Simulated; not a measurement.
VSb2Te4:
```xyz
7
Lattice="4.2535 0.0000 0.0000 -2.1268 3.6837 0.0000 0.0000 0.0000 47.0000" Properties=species:S:1:pos:R:3 pbc="T T F"
Te     0.0000     0.0000    28.7799
Sb     2.1268     1.2279    19.9081
Te     2.1268     1.2279    24.9550
Sb     0.0000     2.4558    27.0919
Te     0.0000     2.4558    22.0450
V      0.0000     0.0000    23.5000
Te     0.0000     0.0000    18.2201
```
The run is spin-polarised; directions of the spins, atom by atom: 0 0 0 0 0 ↑ 0.
Free-standing layer in the xy plane with vacuum along z and no interaction between images.

Relaxed with PBE.

Task: All from DFT-PBE with PAW potentials, unless another level is named. Give the electronic character.

Result: metallic.

Task: And the work function?

Result: 3.88 eV.

Space group P-3m1 (MnBi2Te4-type). The layer was typed in or built on a layer type; whether it exists free-standing was not checked. The cell was relaxed with PBE under the symmetry of its start; whether a distortion lowers the energy is not shown. The final state is ferromagnetic, the only order run, not a proven ground state. The cell computed holds one magnetic atom, so no antiferromagnetic order was within reach. No Hubbard U is applied. Scalar-relativistic: spin–orbit coupling is off unless named, which matters more the heavier the elements.

Potentials: the later of the program's two PAW sets.
